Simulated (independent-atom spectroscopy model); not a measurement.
X-ray reflectivity of MgF₂ / Ga₂O₃ / CuO / Ni / SiO₂

Calculated: specular X-ray reflectivity by Parratt recursion with Névot-Croce roughness and Henke factors; no beam divergence or background; θ is the grazing angle of incidence, not 2θ. Photon energy 6930.3 eV; layers from the top.

```
layer  density (g/cm³)  thickness (nm)  roughness of its top (nm)
 MgF₂             2.86            16.3                       0.73
Ga₂O₃             5.18              26                       0.55
  CuO             5.41            10.2                       0.87
   Ni             8.87            3.14                       0.72
 SiO₂              2.2       substrate                       0.93
```

(θ (°), log₁₀ R): (0.070, 0.00), (0.090, 0.00), (0.110, 0.00), (0.130, -0.01), (0.150, -0.01), (0.170, -0.01), (0.190, -0.01), (0.210, -0.01), (0.230, -0.02), (0.250, -0.02), (0.270, -0.03), (0.290, -0.04), (0.310, -0.07), (0.330, -0.15), (0.350, -0.27), (0.370, -0.33), (0.390, -1.71), (0.410, -0.44), (0.430, -0.85), (0.450, -1.54), (0.470, -0.82), (0.490, -1.06), (0.510, -1.72), (0.530, -1.44), (0.550, -1.46), (0.570, -1.59), (0.590, -1.38), (0.610, -1.40), (0.630, -1.87), (0.650, -2.16), (0.670, -1.55), (0.690, -1.44), (0.710, -1.71), (0.730, -2.44), (0.750, -2.18), (0.770, -1.86), (0.790, -1.93), (0.810, -2.22), (0.830, -2.30), (0.850, -2.24), (0.870, -2.43), (0.890, -2.75), (0.910, -2.45), (0.930, -2.21), (0.950, -2.28), (0.970, -2.76), (0.990, -3.45), (1.010, -2.70), (1.030, -2.47), (1.050, -2.58)

The reflectivity stays below one half from 0.37° on. Away from its ends the grid shows 9 minima deeper than 0.02 in log₁₀ R, and log₁₀ R is -2.6 at 1.05°.
